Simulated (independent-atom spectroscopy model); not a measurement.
## Simulated characterisation of SnAu₅

Density 17.099 g/cm³ (from a cell in the Crystallography Open Database); formula mass 1100 g/mol; mass fractions Sn 10.7 %, Au 89.3 %.

**Photoelectron survey.** Simulated survey. Each area is atoms × Dirac-Hartree-Slater cross section × dipole angular factor (unpolarised light) × TPP-2M mean free path, with flat transmission and tabulated elemental binding energies, so there are no chemical shifts. The TPP-2M gap parameter is set to 0, which shortens the paths if the solid is an insulator. Listed are full shells bound by more than 14 eV, with kinetic energy above 150 eV and area above 1 % of the strongest (a doublet is listed only if both partners pass the cuts on binding and kinetic energy, and then whole if its stronger partner passes 1 %); Auger lines and the 2s levels of N, O and F are left out, and shallow levels are bands in real solids.

Conditions: photon energy 1486.7 eV, 60° between source and analyser.

| binding energy (eV) | assignment | relative intensity |
| --- | --- | --- |
| 23.9 | Sn 4d5/2 | 3.2 |
| 24.9 | Sn 4d3/2 | 2.2 |
| 57.2 | Au 5p3/2 | 11.1 |
| 74.2 | Au 5p1/2 | 4.7 |
| 83.6 | Sn 4p | 5.3 |
| 83.9 | Au 4f7/2 | 92.3 |
| 87.6 | Au 4f5/2 | 72.5 |
| 107.2 | Au 5s | 4.8 |
| 137.1 | Sn 4s | 1.6 |
| 335.1 | Au 4d5/2 | 100.0 |
| 353.2 | Au 4d3/2 | 67.3 |
| 484.9 | Sn 3d5/2 | 22.2 |
| 493.2 | Sn 3d3/2 | 15.3 |
| 546.3 | Au 4p3/2 | 44.2 |
| 642.7 | Au 4p1/2 | 14.8 |
| 714.6 | Sn 3p3/2 | 12.3 |
| 756.5 | Sn 3p1/2 | 5.8 |
| 762.1 | Au 4s | 12.4 |
| 884.7 | Sn 3s | 3.8 |

**X-ray optical constants.** Computed refractive index n = 1 − δ + iβ (Henke tables, independent atoms, no near-edge structure). The attenuation length counts photoabsorption alone, and no critical angle is given where β exceeds 0.3 δ.

```csv
hν (eV),δ,β,attenuation length (μm),critical angle (°)
55.6,1.088e-01,1.788e-01,0.00992,–
64.3,1.205e-01,1.499e-01,0.0102,–
183.3,1.535e-02,7.153e-03,0.0752,–
277,7.054e-03,8.676e-03,0.0411,–
285,6.887e-03,8.475e-03,0.0408,–
392.4,5.313e-03,5.914e-03,0.0425,–
929.7,2.116e-03,1.188e-03,0.0893,–
1486.7,9.349e-04,2.686e-04,0.247,2.48
8300,3.958e-05,3.912e-06,3.04,0.510
```

The total electron density is 4.15 per Å³.

**Core-loss edges.** Simulated for a thin specimen: atoms × partial cross section (first Born approximation, Dirac-Hartree-Slater continuum), single scattering, no white lines or giant resonances. Listed are K, p, d and f edges from 35 to 3200 eV; where a pair is split by more than 0.35 of the window only the lower edge is given, and overlap of windows is ignored.

Conditions: 200 keV beam, collection semi-angle 50 mrad, window 100 eV.

| edge (eV) | assignment | relative intensity | cross section (b) |
| --- | --- | --- | --- |
| 57 | Au O2,3 | 100.0 | 98600 |
| 84 | Sn N2,3 | 7.7 | 38000 |
| 84 | Au N6,7 | 30.9 | 30500 |
| 335 | Au N4,5 | 3.8 | 3780 |
| 485 | Sn M4,5 | 2.9 | 14200 |
| 546 | Au N3 | 1.1 | 1070 |
| 715 | Sn M3 | 0.27 | 1320 |
| 2206 | Au M5 | 0.27 | 266 |
| 2743 | Au M3 | 0.073 | 71.6 |

**Electron mean free paths.** Computed with TPP-2M (inelastic) and free-atom Dirac partial waves (elastic, transport); the effective attenuation length for overlayers is L = λ(1 − 0.738 ω) with albedo ω = λ/(λ + λ_tr). The TPP-2M gap parameter is set to 0, which shortens the paths if the solid is an insulator. Both formulas are extrapolated above 2 keV.

TPP-2M valence count per formula unit: 59; free-electron plasmon energy 27.5 eV.

```
energy (eV)  inelastic λ (nm)  elastic (nm)  transport (nm)  albedo  attenuation length (nm)
        200             0.499         0.278            1.61   0.237                    0.412
        300             0.611         0.360            1.65   0.270                    0.489
        646             0.987         0.572            2.00   0.331                    0.746
        700              1.04         0.598            2.07   0.335                    0.785
       1040              1.38         0.719            2.76   0.333                     1.04
       2000              2.26         0.971            5.25   0.301                     1.76
       8000              6.89          1.98            31.3   0.181                     5.97
      10000              8.30          2.24            42.6   0.163                     7.30
```
